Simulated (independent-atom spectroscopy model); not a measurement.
Simulated ion backscattering from a thin film (Rutherford cross sections with L'Ecuyer screening, mean atomic weights, no energy loss or resonances); ideal resolution, and atoms about as light as the ion give no peak. Conditions: 2 MeV ⁷Li ions, scattering angle 170°.

Question: Which composition gives this spectrum?

```
energy (keV)  relative intensity
         991                 2.0
        1741               100.0
```

In this model the signal per atom, relative to the largest, is 0.0602 for the peak at 991, 1.00 for the peak at 1741.

A. Ca₂Hg
B. Ca₃Hg₂
C. Ca₅Hg₃
D. CaHg₃

Answer: D. Assignments: 991 Ca, 1741 Hg. Intensity over signal per atom gives Ca 2.0/0.0602 ≈ 33, Hg 100.0/1.00 ≈ 100, in the ratio 1 : 3.
